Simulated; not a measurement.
CdI2:
Space group P-3m1 (No. 164); a = b = 4.265 Å, c = 20.950 Å, α = β = 90.00°, γ = 120.00°

| atom | site | symmetry | x | y | z |
|---|---|---|---|---|---|
| Cd | 2d | 3m. | 0.6667 | 0.3333 | 0.3331 |
| Cd | 1a | -3m. | 0.0000 | 0.0000 | 0.0000 |
| I | 2d | 3m. | 0.3333 | 0.6667 | 0.0820 |
| I | 2d | 3m. | 0.3333 | 0.6667 | 0.4151 |
| I | 2c | 3m. | 0.0000 | 0.0000 | 0.2511 |

Relaxed with r²SCAN+D4. DFT-r²SCAN+D4 with PAW potentials gives a gap of 2.67 eV.

Q: What gap does HSE06 give on the same cell (PAW)?

A: 3.18 eV, 0.51 eV more. The hybrid was solved on a coarser mesh and at special points; the gap given is the minimum over both.

| k | v1 r²SCAN+D4 | c1 r²SCAN+D4 | v1 HSE06 | c1 HSE06 |
|---|---|---|---|---|
| Γ | -0.04 | 3.05 | (withheld) | (withheld) |
| A | -0.02 | 3.33 | (withheld) | (withheld) |
| K | -0.46 | 3.50 | -0.50 | 4.07 |
| H | -0.48 | 3.51 | (withheld) | (withheld) |
| M | -0.15 | 2.67 | -0.16 | 3.18 |
| L | -0.21 | 2.72 | (withheld) | (withheld) |

Q: Top valence (v1) and lowest conduction level (c1) in eV from each method's valence maximum (which need not be a listed point): supply the withheld HSE06 values.

A: 
- Γ, v1 HSE06: -0.05
- Γ, c1 HSE06: 3.46
- A, v1 HSE06: -0.03
- A, c1 HSE06: 3.76
- H, v1 HSE06: -0.52
- H, c1 HSE06: 4.08
- L, v1 HSE06: -0.22
- L, c1 HSE06: 3.23

Cost on shared cores: the r²SCAN+D4 run (SCF on a 8×8×2 mesh, then bands and DOS) very roughly 12 core-minutes, the HSE06 run (SCF on 5×5×1, then a few points) around 13 core-minutes (rough); the tasks are unlike.

The workflow started from a Materials Project entry (that database holds measured and hypothetical structures alike); the Crystallography Open Database files this formula in space group No. 164, but the cells were not matched. Whether it is the stable phase at ambient conditions was not checked. The r²SCAN+D4 relaxation kept the symmetry of its start; whether a distortion lowers the energy is not shown. Spin–orbit coupling is left out wherever it is not named.

Potentials: the later of the program's two PAW sets.
